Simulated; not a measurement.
Problem. Volume from PBE minus that from r²SCAN (% of the latter), each on its own relaxed cell (plane waves, PAW; no spin–orbit coupling, no Hubbard U), over 21 phases of the class «oxides of main-group metals»: what sign and size do you expect?

Solution. Mean 4.2 %, median 4.1 %, mean absolute 4.2 %; eight in ten lie between 2.1 and 5.5 %, and 100 % are above zero.

Some cases that may be named, with their rank among the 21 from the lowest: Li6SI2O, Fm-3m (Li on 24e, I on 8c, S on 4a, O on 4b) 0.9 % (rank 1); SrO, rock salt 2.1 % (rank 3); SnO, zinc blende 3.9 % (rank 10); SnO2, rutile 4.1 % (rank 11); Ga2O3, Pna2_1 (Pearson symbol oP40) 4.4 % (rank 16); SnTeO3, R3c (Sn on 6a, Te on 6a, O on 18b) 5.5 % (rank 19).

The phases are those computed here (of each formula those with measured values and the lowest at some level), not a balanced benchmark, and neither functional is the truth. Pairs that end in unlike spin orders or unlike minima (c/a over 6 % apart, 30 % for weakly bound crystals), magnets with 4f shells, solids of gases and phases set aside for tests are left out.

4 are weakly bound layers, chains or molecules. 1 relaxed far from the usual cell at some level.

Typed or built starts, not in the databases checked: Li6SI2O, Fm-3m (Li on 24e, I on 8c, S on 4a, O on 4b); SnO, zinc blende; Ga2O3, Pna2_1 (Pearson symbol oP40); SnTeO3, R3c (Sn on 6a, Te on 6a, O on 18b). Not the usual ambient phase: SnO, zinc blende; Ga2O3, Pna2_1 (Pearson symbol oP40). Unstable at this level: SnO, zinc blende with r²SCAN. All cells were relaxed under the symmetry of their starts (and spin orders); stability against distortions was not tested throughout. Spin–orbit coupling is left out wherever it is not named.

Potentials: the later of the program's two PAW sets.

The program is a plane-wave DFT code.
